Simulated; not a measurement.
GdAl3Pd2: what a change of kpoints.mp_grid.grid does

Computed with a plane-wave PAW code (scalar-relativistic, PAW set soft_2): PBE, collinear spin, 420 eV cutoff, k-mesh 9×9×8. These are the settings of the reference run.

Cell:

```yaml
crystal:
  lattice:
    - [5.42647, 0.00000, 0.00000]
    - [-2.71323, 4.69946, 0.00000]
    - [0.00000, 0.00000, 4.22633]
  atoms:
    - { symbol: Gd, position: [0.00000, 0.00000, 0.00000] }
    - { symbol: Al, position: [0.50000, 0.00000, 0.50000] }
    - { symbol: Al, position: [0.50000, 0.50000, 0.50000] }
    - { symbol: Al, position: [0.00000, 0.50000, 0.50000] }
    - { symbol: Pd, position: [0.33333, 0.66667, 0.00000] }
    - { symbol: Pd, position: [0.66667, 0.33333, 0.00000] }
```

The reference run of this cell is solved again as a single point with these keys changed:

| key | reference run | changed run |
| --- | --- | --- |
| kpoints.mp_grid.grid | [9, 9, 8] | [11, 11, 10] |

Problem. Does this change matter?

Solution. 

```
                                    quantity  reference run  changed run
energy, changed less reference (meV an atom)              0          3.1
                              pressure (GPa)            0.0          0.0
                        largest force (eV/Å)           0.00         0.00
                        gap on the mesh (eV)           0.00         0.00
                     moment of the cell (μB)           7.07         7.07
```

The energy moves by 3.1 meV an atom (0.02 eV for the cell). It took 20 iterations.

Caveats: the reference run: Gd without a U keeps its half-filled shell, but its 4f levels lie too near the Fermi level; the reference run: open f or d shells may hold a state above the lowest; a single point, atoms not relaxed again.

Run times: of two timed runs behind this (inputs of 6 atoms), the shorter took 14 s of wall time and the longer 27 s, on 8 threads of Intel Xeon Platinum 8259CL (Skylake/Cascade Lake). For example: PBE cell relaxation, 27 s. Launch command: `dft run input.yaml --threads 8 --pin off --max-ram 14336MiB --backend cpu --events-out ev --progress --plain --runs-dir out`. The hosts were shared with other jobs. The program was a development build.
